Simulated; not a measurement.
Relaxed structure of CHF3 on the (110) surface of Ta, one molecule per 30.5 Å² (the molecule's atoms stand last):

```
CELL_PARAMETERS angstrom
5.68969 0.00000 0.00000
-1.89656 5.36430 0.00000
0.00000 0.00000 24.51082
ATOMIC_POSITIONS crystal
Ta 0.25000 0.25000 0.32639
Ta 0.25000 0.75000 0.32639
Ta 0.75000 0.25000 0.32639
Ta 0.75000 0.75000 0.32639
Ta 0.49959 0.49988 0.41907
Ta 0.50029 0.00006 0.41904
Ta 0.99961 0.49997 0.41905
Ta 0.00032 0.00013 0.41906
Ta 0.75014 0.74982 0.51165
Ta 0.74998 0.25014 0.51171
Ta 0.24978 0.74993 0.51161
Ta 0.25005 0.24983 0.51178
F 0.00381 0.49001 0.65532
C 0.00241 0.51358 0.71010
F 0.20985 0.47940 0.73028
F 0.80173 0.33179 0.73009
H 0.99634 0.69829 0.72150
```

Theory: DFT PBE+D3(BJ), scalar-relativistic, plane waves, PAW. Plane waves to 420 eV, a k mesh through Γ of 4×4×1 on the computed 17-atom cell and Gaussian smearing (0.10 eV); no spin polarisation. The cell repeats along c with a dipole correction in the vacuum.

The slab and the molecular layer are also computed alone at these places.

Question: How does the adsorption energy per molecule split into interaction and deformation?

Answer: E_ads = -0.130 eV: interaction of the rigid parts -0.103 eV, deformation of the slab +0.008 eV, deformation of the molecule with its lateral interactions -0.035 eV.

Question: How much charge moves across the plane at z = 14.30 Å, midway between slab and molecule?

Answer: No net charge (under 0.01 e); half the integral of |Δρ| is 0.03 e.

Wall time of the runs, where recorded: PBE+D3(BJ) cell relaxation, 3.4 s; PBE+D3(BJ) single point (3 runs, 5 to 17 atoms), 6.2 to 36 s each; PBE+D3(BJ) relaxation (4 runs, 5 to 17 atoms), 15 s to 6.9 min each. They ran on 4 threads of various Arm Neoverse and Intel Xeon processors. Each time covers all that its run computed. The hosts were shared, so the times are rough. The program was a development build.
